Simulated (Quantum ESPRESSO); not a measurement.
```xyz
8
Lattice="3.7349 0.0000 0.0000 -1.8675 3.2346 0.0000 0.0000 0.0000 10.4195" Properties=species:S:1:pos:R:3 pbc="T T T"
Cd     1.8675     1.0782     5.1284
Cd     0.0000     2.1564    10.3382
H      0.0000     0.0000     3.2778
H      0.0000     0.0000     8.4876
Cl     1.8675     1.0782     1.6227
Cl     0.0000     2.1564     6.8325
O      0.0000     0.0000     4.3058
O      0.0000     0.0000     9.5155
```
The cell was made here from a computed Materials Project entry: H3 and its equivalents moved by 0.04 Å along (0.00, 0.00, -1.00), space group kept. The parent is CdHClO in P6₃mc; whether this form has been observed was not checked. Stability against distortions was not tested.

A lattice sum over point charges, one formal value an element (Cd +2, H +1, Cl -1, O -2), with no Sternheimer factor, costs far less than a self-consistent run. Taken along the main axis of each site's self-consistent tensor, it gives:

```
site             V along that axis, point charges (a.u.)
---------------  ---------------------------------------
Cd (atoms 1, 2)                                    0.023
H (atoms 3, 4)                                    -0.533
Cl (atoms 5, 6)                                    0.004
O (atoms 7, 8)                                     0.230
```

Q: How do the values of the PAW reconstruction of the field gradient on a scalar-relativistic PBE ground state (a modified build of Quantum ESPRESSO, JTH datasets) compare?

A: 
```
site  Vzz, PAW (a.u.)  PAW over point charges
----  ---------------  ----------------------
Cd              0.630                      27
H               0.285                    -0.5
Cl              0.201                      47
O               1.016                     4.4
```
Along that axis the sign differs on H.  Cores are frozen. Against all-electron runs on small test molecules, this scheme's |Vzz| missed by −3 to +1 % on H, −3 to −9 % on Cl, −2 to +6 % on O. Cd had no test against all-electron runs.
